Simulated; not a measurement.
Equation of state of GdAg under PBEsol

Symmetry: Pm-3m, No. 221, cubic system. Conventional cell: a = 3.653 Å, b = 3.653 Å, c = 3.653 Å, α = 90.00°, β = 90.00°, γ = 90.00°. Gd (site symmetry m-3m) has 8 Ag at 3.16 Å as nearest neighbours. Around Ag (site symmetry m-3m) lie 8 Gd at 3.16 Å.

The cell was scaled at fixed shape and fractions and run with an electronic-structure code, built-in PAW, cutoff 420 eV; PBEsol, k mesh 7 × 7 × 7 on the cell of 2 atoms, fermi-dirac occupations of 0.05 eV, collinear spin, ferromagnetic start, no spin-orbit coupling. The potentials were made for PBE. Energies are those that the program minimises, any entropy of the smearing included. For a metal such a mesh isn't converged to the digits shown. The magnetic state is the one that the start led to, which needn't be the lowest. Plain semilocal runs treat an open f shell poorly.

```csv
V (Å³/atom),energy over the lowest row (meV/atom)
22.9111,3.71
23.3986,0.00
23.8861,0.67
24.3736,5.28
24.8610,13.39
25.3485,?
25.8360,38.64
```

Question: Fit the third-order Birch-Murnaghan form, give V0, B0 and B′, and predict the energy left open.

Answer: With y = (V0/V)^(2/3), E = E0 + (9 V0 B0/16) [(y - 1)³ B′ + (y - 1)² (6 - 4y)]. Least squares through the rows shown give V0 = 23.5608 Å³/atom, E0 = -0.24 meV, B0 = 67.19 GPa (1 eV/Å³ = 160.218 GPa) and B′ = 4.52, with a largest miss of 0.01 meV. At V = 25.3485 the form with these constants gives 24.62 meV; the run gave 24.63 meV an atom. Other set-ups at this level, from all their volumes (Å³/atom, GPa): unnamed code, all-electron LAPW, scalar-relativistic: V0 23.560, B0 67.27.

Of two timed runs behind this (PBEsol equation of state; inputs of 2 atoms), the shorter took 25 s of wall time and the longer 2.6 min, on 2 threads of Arm Neoverse V1 or Intel Xeon Platinum 8259CL (Skylake/Cascade Lake). The hosts were shared with other jobs. The program was a development build.
